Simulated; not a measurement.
hypothetical GaSb (rock salt)

```
CELL_PARAMETERS angstrom
      0.00000     2.85486     2.85486
      2.85486     0.00000     2.85486
      2.85486     2.85486     0.00000
ATOMIC_POSITIONS crystal
  Ga 0.00000 0.00000 0.00000
  Sb 0.50000 0.50000 0.50000
```

The slice is a {100} plane (indices of the conventional cell) through the point (0.500, 0.500, 0.500) (fractional), spanned by u = [100] and v = [0 1 -1] in vectors of this cell: u (4.04 Å) and v (4.04 Å, at 90° to u). It covers one period; positions are fractions (u, v).

The numbers are results of PBE-D3(BJ) (plane waves to 420 eV, PAW, scalar-relativistic), not measurements. k mesh 14×14×14. These are valence fields of a PAW run, semicore shells included where kept as valence: close to a nucleus they are smooth pseudo fields. GaSb was placed on the given prototype; in this space group it isn't among the measured cells at hand, so it is a hypothetical phase, unless it forms under other conditions; the measured ambient cells at hand have space group No. 216. GaSb was relaxed with its symmetry unable to fall. Spin-orbit coupling is left out, though Sb is heavy. The relaxation of GaSb began in Pnma and ended in this group.

Three fields on this plane, each scaled to ten steps between its own extremes (0 low, 9 high; the total valence density on a logarithmic scale, the potential cut 8 eV below its top; x marks points blanked near nuclei; v = 0 in the bottom row):

Map A
```
|xxxxx57731013775xxxx|
|xxxxx68742124786xxxx|
|xxxx5797543457975xxx|
|xxx579975444579975xx|
|55679985433345899765|
|77899853xxxxx3589987|
|7777753xxxxxxx357777|
|334554xxxxxxxxx45543|
|012443xxxxxxxxx34421|
|001343xxxxxxxxx34310|
|012443xxxxxxxxx34421|
|334554xxxxxxxxx45543|
|7777753xxxxxxx357777|
|77899853xxxxx3589987|
|55679985433345899765|
|xxx579975444579975xx|
|xxxx5797543457975xxx|
|xxxxx68742124786xxxx|
|xxxxx57731013775xxxx|
|xxxxx57630003675xxxx|
```

Map B
```
|xxxxx01689998610xxxx|
|xxxxx03689998630xxxx|
|xxxx0046777776400xxx|
|xxx003565555565300xx|
|00003443100013443000|
|11345420xxxxx0245431|
|6666630xxxxxxx036666|
|888751xxxxxxxxx15788|
|999750xxxxxxxxx05799|
|999750xxxxxxxxx05799|
|999750xxxxxxxxx05799|
|888751xxxxxxxxx15788|
|6666630xxxxxxx036666|
|11345420xxxxx0245431|
|00003443100013443000|
|xxx003565555565300xx|
|xxxx0046777776400xxx|
|xxxxx03689998630xxxx|
|xxxxx01689998610xxxx|
|xxxxx01689998610xxxx|
```

Map C
```
|xxxxx96420002469xxxx|
|xxxxx86421112468xxxx|
|xxxx9754322234579xxx|
|xxx986554444455689xx|
|99876666667666666789|
|66655667xxxxx7665566|
|4444567xxxxxxx765444|
|122346xxxxxxxxx64322|
|001246xxxxxxxxx64210|
|001247xxxxxxxxx74210|
|001246xxxxxxxxx64210|
|122346xxxxxxxxx64322|
|4444567xxxxxxx765444|
|66655667xxxxx7665566|
|99876666667666666789|
|xxx986554444455689xx|
|xxxx9754322234579xxx|
|xxxxx86421112468xxxx|
|xxxxx96420002469xxxx|
|xxxxx96310001369xxxx|
```

Task: Assign the maps to these fields: electron localisation function (ELF); valence electron density; electrostatic potential energy of an electron, from the cell's mean.

Result: A is the electron localisation function (ELF); B is the electrostatic potential energy of an electron, from the cell's mean; C is the valence electron density.
